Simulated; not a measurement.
The relaxed structure here is a generated cell of PtSe2: the first start was made by a random draw of sites in a space group, and the end was not matched to a known phase here, so it may be hypothetical. Known forms of PtSe2 include space group No. 164.

The end point of a relaxation of PtSe₂. Space group R3m (No. 160). Method: r2SCAN (plane waves to 500 eV, PAW, scalar-relativistic).

Space group R3m, hexagonal axes (No. 160); a = b = 7.3239 Å, c = 8.5173 Å, α = β = 90.00°, γ = 120.00°

```tsv
atom	site	symmetry	x	y	z
Pt	3a	3m	0.0000	0.0000	0.2194
Pt	3a	3m	0.0000	0.0000	0.5410
Se	9b	.m	0.5030	0.0061	0.0404
Se	3a	3m	0.0000	0.0000	0.9402
```
(The calculation used a cell of 6 atoms; values per cell refer to that cell.)

For PtSe2, the volume per atom is 21.98 Å³ and the band gap is zero (metallic). The density of states at the Fermi level is about 0.56 states/eV/atom (0.05 eV Fermi–Dirac broadening, 9×9×9 k-mesh). The shortest distances is Pt–Se 2.38 Å; Pt–Pt 2.74 Å; Se–Se 2.87 Å and the k-mesh is 9×9×9.

Band energies at high-symmetry points (eV from the Fermi level; labels of this space group; no spin-orbit coupling), from −5 eV up to 5.0 eV:

```json
[
 {"point": "Γ", "energies": "-4.55 -4.55 -4.53 -3.59 -3.59 -3.30 -2.68 -2.68 -2.45 -2.45 -1.95 -1.86 -1.86 -1.46 -0.52 -0.52 0.70 1.23 1.23 2.32 4.46"},
 {"point": "L", "energies": "-4.54 -4.44 -4.12 -3.73 -3.34 -3.09 -3.02 -2.54 -2.27 -1.93 -1.54 -1.22 -0.65 -0.62 -0.12 0.05 0.10 1.79"},
 {"point": "T", "energies": "-3.66 -3.55 -3.55 -3.34 -3.34 -2.71 -2.21 -2.21 0.12 0.30 0.30 1.03 1.87 1.87 3.85 3.96 3.96"},
 {"point": "P0", "energies": "-3.71 -3.56 -3.56 -3.33 -3.33 -2.70 -2.21 -2.21 0.10 0.28 0.28 1.02 1.82 1.82 3.84 3.84 3.92"},
 {"point": "P2", "energies": "-3.71 -3.56 -3.56 -3.33 -3.33 -2.70 -2.21 -2.21 0.10 0.28 0.28 1.02 1.82 1.82 3.84 3.84 3.92"},
 {"point": "F", "energies": "-4.91 -4.11 -3.70 -3.61 -3.05 -2.97 -2.68 -2.20 -1.86 -1.41 -0.68 -0.47 -0.12 0.08 1.00 1.61 3.85"}
]
```

No spin polarisation in the result.

The run could not lose the symmetry of its start, so the end can be a saddle point.
